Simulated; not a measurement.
Input:

PbS:
```cif
data_Pb2S2
_chemical_formula_sum 'Pb2 S2'
_space_group_name_H-M_alt 'P 1'
_space_group_IT_number 1
_cell_length_a 4.12313
_cell_length_b 4.12313
_cell_length_c 7.33320
_cell_angle_alpha 90.000
_cell_angle_beta 90.000
_cell_angle_gamma 120.000
loop_
_space_group_symop_operation_xyz
  'x, y, z'
loop_
_atom_site_label
_atom_site_type_symbol
_atom_site_fract_x
_atom_site_fract_y
_atom_site_fract_z
_atom_site_occupancy
Pb1 Pb 0.00000 0.00000 0.00000 1
Pb2 Pb 0.00000 0.00000 0.50000 1
S1 S 0.33333 0.66667 0.25000 1
S2 S 0.66667 0.33333 0.75000 1
```

This is the r²SCAN-relaxed structure.

Q: All from r²SCAN (plane waves, PAW), unless another level is named. Estimate the formation energy from the elements (no fitted shifts).

A: -0.60 eV/atom.

Q: What about the electron effective mass?

A: 0.14, 0.15, 0.79 mₑ (principal values), for the conduction-band minimum at M. The lowest conduction state at Γ lies almost level with it (gaps of 0.236 eV to M and 0.239 eV to Γ), so which valley is lowest is not settled at this level.

Q: And the valence-band maximum?

A: at Γ.

Q: What about the weight of the valence-edge state by species (Voronoi cells)?

A: S 72 %, Pb 28 %.

Space group P6_3/mmc (NiAs type). The start of the workflow was typed in or built on a structure type; neither database checked (COD, Materials Project) lists it. It is not the phase usual at ambient conditions (space group No. 225). Symmetry was held in the r²SCAN relaxation; whether a distortion lowers the energy is not shown. The references are the lowest solids computed at this level, not always the standard phases. Spin–orbit coupling is left out wherever it is not named.

Potentials: the later of the program's two PAW sets.

Edges and masses are those of Kohn–Sham bands, whose gap is no quasiparticle gap.
